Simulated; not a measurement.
**MoS2, first-principles data**

MoS₂:
```
MoS2
1.0
    3.12776     0.00000     0.00000
   -1.56388     2.70872     0.00000
    0.00000     0.00000    12.19935
Mo S
2 4
Direct
  0.00000   0.00000   0.25000
  0.00000   0.00000   0.75000
  0.33333   0.66667   0.37714
  0.66667   0.33333   0.62286
  0.66667   0.33333   0.87714
  0.33333   0.66667   0.12286
```

Space group P6_3/mmc (No. 194); conventional cell a = b = 3.1278 Å, c = 12.1993 Å, α = β = 90.00°, γ = 120.00°.

Method: DFT-LDA with PAW potentials. Geometry: relaxed at this level of theory. Other levels are named where they apply.

### Cell and energy

* **Volume per atom**: 17.23 Å³
* **Density**: 5.14 g/cm³
* **Formation energy from the elements (no fitted shifts)**: -1.01 eV/atom

### Electronic structure

* **Band gap**: 0.81 eV (indirect)
* **Valence-band maximum**: at Γ
* **Conduction-band minimum**: on the K–Γ line, 44 % of the way from K (6 equivalent valleys)
* **Smallest direct gap on the standard path**: 1.80 eV
* **Electron effective mass**: 0.45, 0.59, 0.79 mₑ (principal values)
* **Hole effective mass**: 0.74, 0.74, 0.81 mₑ (principal values)

### Mechanics

Elastic constants (relaxed ions, GPa): C11 = 239, C12 = 62.8, C13 = 17.2, C33 = 33.0, C44 = 10.5
Mechanical stability: stable (all eigenvalues of C positive)
Hill bulk and shear moduli: 54.8 and 34.2 GPa
Young's modulus: 84.8 GPa
Poisson's ratio: 0.24
Debye temperature from the elastic constants: 329 K

### Dielectric response

Electronic dielectric constant ε∞ (DFPT): 15.4 (xx = yy), 7.06 (zz)
Static dielectric constant ε0 (ions relaxed, cell fixed): 15.6 (xx = yy), 7.11 (zz)
Born charges (a third of the trace): Mo -0.97, S +0.48 e

### Phonons

- Highest zone-centre frequency (without LO–TO term): 14.31 THz
- Zone-centre stability: no imaginary mode at Γ
- Dynamical stability on the path: stable (no imaginary branch)
- Zero-point energy: 55.3 meV/atom
- Vibrational entropy at 300 K: 20.9 J/(K·mol of atoms)

The first step of the workflow began from a Materials Project structure, measured or hypothetical. Its sites differ from those of the usual phase in this space group: another stacking or structure type. Symmetry was held in the LDA relaxation. No spin polarisation was allowed. A crystal of weakly bound layers computed without a dispersion correction: the cell and the soft elastic constants depend strongly on that. The references are the lowest solids computed at this level, not always the standard phases. Scalar-relativistic: spin–orbit coupling is off unless named, which matters more the heavier the elements.

Potentials: the earlier of the program's two PAW sets. The files were generated under PBE; for other functionals the program regenerates the frozen cores, and for LDA and PBEsol the local potential too.
